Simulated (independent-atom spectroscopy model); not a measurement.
**X-ray reflectivity of La / MoS₂ / GaN**

Calculated: specular X-ray reflectivity by Parratt recursion with Névot-Croce roughness and Henke factors; no beam divergence or background; θ is the grazing angle of incidence, not 2θ. Photon energy 10000 eV; layers from the top.

```
layer  density (g/cm³)  thickness (nm)  roughness of its top (nm)
   La             5.56            3.15                       0.43
 MoS₂             4.36            3.16                       0.81
  GaN             6.15       substrate                       0.44
```

(θ (°), log₁₀ R): (0.100, -0.04), (0.150, -0.06), (0.200, -0.09), (0.250, -0.17), (0.300, -1.52), (0.350, -2.02), (0.400, -2.08), (0.450, -2.11), (0.500, -2.19), (0.550, -2.31), (0.600, -2.46), (0.650, -2.66), (0.700, -2.88), (0.750, -3.14), (0.800, -3.40), (0.850, -3.63), (0.900, -3.77), (0.950, -3.81), (1.000, -3.82), (1.050, -3.85), (1.100, -3.91), (1.150, -4.01), (1.200, -4.15), (1.250, -4.33), (1.300, -4.54), (1.350, -4.76), (1.400, -4.93), (1.450, -4.98), (1.500, -4.96), (1.550, -4.93), (1.600, -4.93), (1.650, -4.97), (1.700, -5.05), (1.750, -5.17), (1.800, -5.34), (1.850, -5.54), (1.900, -5.75), (1.950, -5.92), (2.000, -6.01), (2.050, -6.01), (2.100, -5.99), (2.150, -5.99), (2.200, -6.03), (2.250, -6.10), (2.300, -6.22), (2.350, -6.38), (2.400, -6.57), (2.450, -6.78), (2.500, -6.96), (2.550, -7.07)

The reflectivity stays below one half from 0.3° on. Away from its ends the grid shows 2 minima deeper than 0.02 in log₁₀ R, and log₁₀ R is -7.1 at 2.55°.
